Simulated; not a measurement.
AlNi₃:
```xyz
4
Lattice="3.5668 0.0000 0.0000 0.0000 3.5668 0.0000 0.0000 0.0000 3.5668" Properties=species:S:1:pos:R:3 pbc="T T T"
Al     0.0000     0.0000     0.0000
Ni     0.0000     1.7834     1.7834
Ni     1.7834     0.0000     1.7834
Ni     1.7834     1.7834     0.0000
```
The run started spin-polarised and ended ferromagnetic.

Relaxed with PBE.

Problem. Which orbitals make up the states near the Fermi level in DFT-PBE with PAW potentials?

Solution. Within 0.5 eV of the Fermi level: Ni 3d 86 %. Projections are on Löwdin-orthogonalised atomic valence shells; empty p or d shells of many metals are not among them.

Problem. Tabulate the density of states.

Solution. States/eV per cell of 4 atoms, in 0.25 eV bins, energy from the Fermi level.

| E (eV) | total | Ni 3d | Al 3p | Ni 4s |
|---|---|---|---|---|
| -7.85 | 0.53 | 0.02 | 0.10 | 0.23 |
| -7.60 | 0.63 | 0.03 | 0.11 | 0.26 |
| -7.35 | 0.68 | 0.04 | 0.13 | 0.25 |
| -7.10 | 0.64 | 0.05 | 0.13 | 0.21 |
| -6.85 | 0.60 | 0.06 | 0.12 | 0.18 |
| -6.60 | 0.62 | 0.07 | 0.14 | 0.16 |
| -6.35 | 0.74 | 0.11 | 0.19 | 0.19 |
| -6.10 | 0.84 | 0.15 | 0.22 | 0.20 |
| -5.85 | 0.99 | 0.24 | 0.24 | 0.20 |
| -5.60 | 0.89 | 0.25 | 0.24 | 0.20 |
| -5.35 | 0.74 | 0.14 | 0.28 | 0.24 |
| -5.10 | 1.02 | 0.25 | 0.37 | 0.29 |
| -4.85 | 1.44 | 0.44 | 0.48 | 0.36 |
| -4.60 | 1.80 | 0.73 | 0.48 | 0.38 |
| -4.35 | 1.98 | 1.00 | 0.44 | 0.33 |
| -4.10 | 2.48 | 1.46 | 0.47 | 0.35 |
| -3.85 | 2.53 | 1.68 | 0.43 | 0.29 |
| -3.60 | 2.59 | 1.98 | 0.25 | 0.27 |
| -3.35 | 4.33 | 3.47 | 0.30 | 0.45 |
| -3.10 | 8.53 | 7.10 | 0.67 | 0.56 |
| -2.85 | 7.66 | 6.69 | 0.70 | 0.12 |
| -2.60 | 7.31 | 6.41 | 0.56 | 0.17 |
| -2.35 | 7.01 | 6.16 | 0.52 | 0.13 |
| -2.10 | 7.90 | 7.35 | 0.23 | 0.11 |
| -1.85 | 7.88 | 7.38 | 0.19 | 0.09 |
| -1.60 | 5.20 | 4.80 | 0.16 | 0.08 |
| -1.35 | 6.89 | 6.55 | 0.12 | 0.09 |
| -1.10 | 13.75 | 13.28 | 0.11 | 0.20 |
| -0.85 | 12.11 | 11.54 | 0.13 | 0.27 |
| -0.60 | 8.84 | 8.22 | 0.14 | 0.19 |
| -0.35 | 7.22 | 6.41 | 0.13 | 0.21 |
| -0.10 | 3.48 | 2.96 | 0.10 | 0.13 |
| 0.15 | 3.09 | 2.66 | 0.12 | 0.08 |
| 0.40 | 1.13 | 0.76 | 0.18 | 0.03 |
| 0.65 | 0.77 | 0.45 | 0.23 | 0.03 |
| 0.90 | 1.34 | 0.83 | 0.36 | 0.09 |
| 1.15 | 1.97 | 1.11 | 0.58 | 0.16 |
| 1.40 | 1.84 | 0.91 | 0.60 | 0.17 |
| 1.65 | 1.47 | 0.62 | 0.52 | 0.15 |
| 1.90 | 1.28 | 0.48 | 0.49 | 0.14 |
| 2.15 | 1.14 | 0.38 | 0.46 | 0.13 |
| 2.40 | 1.03 | 0.30 | 0.43 | 0.12 |
| 2.65 | 0.92 | 0.25 | 0.39 | 0.11 |
| 2.90 | 0.82 | 0.20 | 0.35 | 0.09 |
| 3.15 | 0.72 | 0.16 | 0.31 | 0.08 |
| 3.40 | 0.65 | 0.13 | 0.28 | 0.07 |
| 3.65 | 0.69 | 0.14 | 0.25 | 0.07 |
| 3.90 | 0.86 | 0.18 | 0.23 | 0.16 |
| 4.15 | 1.09 | 0.23 | 0.20 | 0.35 |
| 4.40 | 1.29 | 0.25 | 0.22 | 0.49 |
| 4.65 | 1.44 | 0.24 | 0.31 | 0.50 |
| 4.90 | 1.41 | 0.21 | 0.34 | 0.46 |

Space group Pm-3m (Cu3Au type). The cell was relaxed with PBE under the symmetry of its start. Magnetic state: ferromagnetic, the only order run, not a proven ground state.

Potentials: the later of the program's two PAW sets.
